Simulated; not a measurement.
Bi2S3 in space group Pnma (No. 62; Pearson symbol oP20) under volume change, PBE+D3(BJ) (plane waves, PAW), shape and atoms relaxed at each volume.

```json
[
 {"V (Å³/atom)": "22.107", "E − E(relaxed) (meV/atom)": "33.1", "P (GPa)": "5.52", "gap on the k-mesh (eV)": "1.02"},
 {"V (Å³/atom)": "22.836", "E − E(relaxed) (meV/atom)": "13.4", "P (GPa)": "3.22", "gap on the k-mesh (eV)": "1.10"},
 {"V (Å³/atom)": "23.565", "E − E(relaxed) (meV/atom)": "3.0", "P (GPa)": "1.40", "gap on the k-mesh (eV)": "1.15"},
 {"V (Å³/atom)": "24.294", "E − E(relaxed) (meV/atom)": "0.0", "P (GPa)": "0.00", "gap on the k-mesh (eV)": "1.22"},
 {"V (Å³/atom)": "25.022", "E − E(relaxed) (meV/atom)": "?", "P (GPa)": "?", "gap on the k-mesh (eV)": "?"},
 {"V (Å³/atom)": "25.751", "E − E(relaxed) (meV/atom)": "8.9", "P (GPa)": "-1.74", "gap on the k-mesh (eV)": "1.40"},
 {"V (Å³/atom)": "26.480", "E − E(relaxed) (meV/atom)": "?", "P (GPa)": "?", "gap on the k-mesh (eV)": "?"}
]
```

### Question
Some entries are withheld; supply them.

### Answer

- 26.480, E − E(relaxed) (meV/atom): 18.0
- 26.480, P (GPa): -2.23
- 26.480, gap on the k-mesh (eV): 1.40
- 25.022, E − E(relaxed) (meV/atom): 2.5
- 25.022, P (GPa): -1.03
- 25.022, gap on the k-mesh (eV): 1.32

### Question
What does a third-order Birch–Murnaghan fit give for V₀, B₀ and B′?

### Answer
V₀ = 24.30 Å³/atom, B₀ = 39.1 GPa, B′ = 8.9.

The cell was relaxed with PBE+D3(BJ) under the symmetry of its start. Spin–orbit coupling is left out wherever it is not named.

Potentials: the later of the program's two PAW sets.
